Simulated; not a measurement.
An input:

Input:
```yaml
crystal:
  lattice:
    - [2.1689544094, 1.2522464121, 8.0796300886]
    - [-2.1689544094, 1.2522464121, 8.0796300886]
    - [0.0, -2.5044928243, 8.0796300886]
  atoms:
    - { symbol: Cs, position: [0.0, 0.0, 0.0] }
    - { symbol: La, position: [0.5, 0.5, 0.5] }
    - { symbol: S, position: [0.2291831163, 0.2291831163, 0.2291831163] }
    - { symbol: S, position: [0.7708168837, 0.7708168837, 0.7708168837] }
kpoints:
  mp_grid: { grid: [8, 8, 8] }
hamiltonian:
  xc: r2scan
  pseudopotentials: { kind: paw }
scf:
  occupations: { method: gaussian, width: 0.01 }
relax:
  f_tol: 0.01
  max_steps: 60
  cell: { stress_tol: 0.008 }
output: { eigenvalues: true }
```

Problem. How many symmetry operations and irreducible k-points will the run report?

Solution. 12 operations, 65 of 512 k-points.

Problem. With a cutoff of 500 eV, how many plane waves at Γ?

Solution. 3329.

It took about 50 core-seconds (a rough figure) on shared server cores.

Space group R-3m. The first step of the workflow began from a Materials Project structure, measured or hypothetical; the Crystallography Open Database copy checked does not list it. Its standing as an ambient phase is unchecked. The r²SCAN relaxation kept the symmetry of its start; its stability against distortions is not shown here. Scalar-relativistic: spin–orbit coupling is off unless named, which matters more the heavier the elements.

Potentials: the later of the program's two PAW sets.

The program is a plane-wave DFT code.
